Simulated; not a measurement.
**Question.** Each is relaxed and computed with DFT-PBEsol with PAW potentials. Which is the only one with a gap?
(A) Co2Si, P4/nmm (Co on 2a, Co on 2c, Si on 2c)
(B) SnGe, P-6m2 (Sn on 1a, Ge on 1f)
(C) SiGe, R-3m (Si on 6c, Ge on 6c)
(D) SnGe3, P-4m2 (Ge on 2g, Ge on 1a, Sn on 1c)

**Answer.** C, SiGe, R-3m (Si on 6c, Ge on 6c). SiGe: gap 0.33 eV (indirect); Co2Si: metal; SnGe3: metal; SnGe: metal. Spin orders computed, not proven ground states: Co2Si, P4/nmm (Co on 2a, Co on 2c, Si on 2c) ferromagnetic. Constructed cells (a structure type filled with these elements, in neither database checked): Co2Si, P4/nmm (Co on 2a, Co on 2c, Si on 2c); SnGe, P-6m2 (Sn on 1a, Ge on 1f). Typed or built starts, not in the databases checked: SiGe, R-3m (Si on 6c, Ge on 6c); SnGe3, P-4m2 (Ge on 2g, Ge on 1a, Sn on 1c). All cells were relaxed under the symmetry of their starts (and spin orders); stability against distortions was not tested throughout. Spin–orbit coupling is left out wherever it is not named.

Potentials: the earlier of the program's two PAW sets. The files were generated under PBE; for other functionals the program regenerates the frozen cores, and for LDA and PBEsol the local potential too.
